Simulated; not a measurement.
In plane-wave PAW LDA, BeO in the hexagonal phase (P6_3mc; Pearson symbol hP12) relaxes to a = 2.660 Å, c = 13.012 Å. Be on 2a has 4 nearest neighbours from 1.63 Å (tetrahedral); Be on 2b has 4 nearest neighbours from 1.63 Å (tetrahedral); Be on 2b has 4 nearest neighbours from 1.63 Å (tetrahedral); O on 2a has 4 nearest neighbours from 1.63 Å (tetrahedral). Its formation energy from the elements is -2.94 eV/atom, with no fitted shifts.

It is gapped at this level: 7.36 eV (indirect). The valence maximum lies at Γ and the conduction minimum at M (3 equivalent valleys). The electron mass is 0.45, 0.69, 0.96 mₑ (principal values).

The bulk modulus is 232 GPa. The relaxed-ion elastic constants in GPa are C11 = 466, C12 = 143, C13 = 85.9, C33 = 524, C44 = 143. The elastic constants imply a Debye temperature near 1270 K. Perturbation theory gives ε∞ = 3.10 (xx = yy), 3.12 (zz). Letting the ions move raises it to ε0 = 6.70 (xx = yy), 6.93 (zz). Born charges are Be +1.77 to +1.80, O -1.79 to -1.78 e. The phonon dispersion is stable (no imaginary branch). Without the LO–TO term the highest mode at Γ lies at 1073 cm⁻¹.

A made-up cell: these elements were put on the sites of a structure type. Its sites differ from those of the usual phase in this space group: another stacking or structure type. Symmetry was held in the LDA relaxation. The references are the lowest solids computed at this level, not always the standard phases (solids in place of the gases).

Potentials: the later of the program's two PAW sets.
